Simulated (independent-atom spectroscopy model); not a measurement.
# SrZn₂N₂: neutron scattering length density

Material: SrZn₂N₂, density 5.893 g/cm³ (from a DFT-relaxed cell). Calculated from tabulated bound coherent scattering lengths (real part) and cross sections, with absorption scaled as 1/v; nuclear scattering only.

Wavelength 6 Å.

- Scattering length density: 5.34 × 10⁻⁶ Å⁻²
- Critical q: 0.0164 Å⁻¹
- Absorption coefficient: 0.351 cm⁻¹
- Incoherent coefficient: 0.0175 cm⁻¹
- N × coherent cross section (no crystal structure): 0.523 cm⁻¹
- 1/e length, absorption and incoherent: 27.1 mm
- X-ray scattering length density at Cu Kα (rₑNΣf₁, Henke): 44.1 × 10⁻⁶ Å⁻²
